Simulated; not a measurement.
MoSe (CsCl type, Pm-3m) at seven volumes, plane-wave PAW PBEsol, scaled uniformly. One row is withheld.

```tsv
V (Å³/atom)	P (GPa)
13.646	24.26
14.096	?
14.546	6.76
14.996	0.00
15.446	-5.66
15.896	-10.41
16.345	-14.40
```

**Question.** Fit the shown pressures and predict the withheld one.

**Answer.** Third-order Birch–Murnaghan: P = (3/2)B₀(x^(7/2) − x^(5/2))[1 + (3/4)(B′ − 4)(x − 1)] with x = (V₀/V)^(2/3). Least squares on the six rows gives V₀ = 14.997 Å³/atom, B₀ = 205.3 GPa, B′ = 4.75. At V = 14.096, x = 1.0422 and P = 14.74 GPa. The run itself gave 14.77 GPa.

A made-up cell: these elements were put on the sites of a structure type; neither database checked (COD, Materials Project) lists it. Whether it is the stable phase at ambient conditions was not checked. The PBEsol relaxation kept the symmetry of its start; its stability against distortions is not shown here. No spin polarisation was allowed.

Potentials: the earlier of the program's two PAW sets. The files were generated under PBE; for other functionals the program regenerates the frozen cores, and for LDA and PBEsol the local potential too.
